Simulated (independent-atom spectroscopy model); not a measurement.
## Electron backscattering and penetration of P₂Pd

Material: P₂Pd, density 5.538 g/cm³ (from a DFT-relaxed cell). Monte Carlo simulation with 6000 electron tracks, free-atom Dirac elastic cross sections and the Joy-Luo stopping power; no straggling, secondaries or channelling.

Beam tilt 0° from the normal.

```
beam (keV)  backscatter coefficient  mean exit energy / beam energy  depth holding 99 % of tracks (nm)  median deposition depth (nm)  radius holding 90 % of exits (nm)
         2                     0.32                            0.69                                 47                            14                                 22
        10                     0.31                            0.70                                540                           170                                290
        25                     0.32                            0.70                               2400                           750                               1400
```

Run: 1.3 s of CPU time on 1 thread of Intel(R) Xeon(R) Processor @ 2.60GHz (shared host), peak memory 0.87 GiB.
